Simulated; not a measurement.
MgF2:
```cif
data_F4Mg2
_chemical_formula_sum 'Mg2 F4'
_space_group_name_H-M_alt 'P42/mnm'
_space_group_IT_number 136
_space_group_name_Hall '-P 4n 2n'
_cell_length_a 4.69803
_cell_length_b 4.69803
_cell_length_c 3.09267
_cell_angle_alpha 90.000
_cell_angle_beta 90.000
_cell_angle_gamma 90.000
loop_
_atom_site_label
_atom_site_type_symbol
_atom_site_symmetry_multiplicity
_atom_site_Wyckoff_symbol
_atom_site_fract_x
_atom_site_fract_y
_atom_site_fract_z
_atom_site_occupancy
Mg1 Mg 2 a 0.00000 0.00000 0.00000 1
F1 F 4 f 0.30357 0.30357 0.00000 1
```

Relaxed at zero pressure with plane-wave PAW PBE.

Q: The volume is lowered by 6 % and shape and atoms relax at that volume. What pressure results, and how do the axes share the change?

A: 6.5 GPa; a -2.2 %, b -2.2 %, c -1.7 %; the energy rises by 13 meV/atom.

Q: The gap sampled on the k-mesh is 6.84 eV before. And after?

A: 7.25 eV.

Q: Give the new structure.

A: 
Space group P4₂/mnm (No. 136); a = 4.594 Å, b = 4.594 Å, c = 3.040 Å, α = 90.00°, β = 90.00°, γ = 90.00°

```json
[
 {"atom": "Mg", "site": "2a", "symmetry": "m.mm", "x": "0.0000", "y": "0.0000", "z": "0.0000"},
 {"atom": "F", "site": "4f", "symmetry": "m.2m", "x": "0.3025", "y": "0.3025", "z": "0.0000"}
]
```

The phase is kept; no other phase was compared at this pressure.

Space group P4_2/mnm (rutile). The cell was relaxed with PBE under the symmetry of its start.

Potentials: the later of the program's two PAW sets.
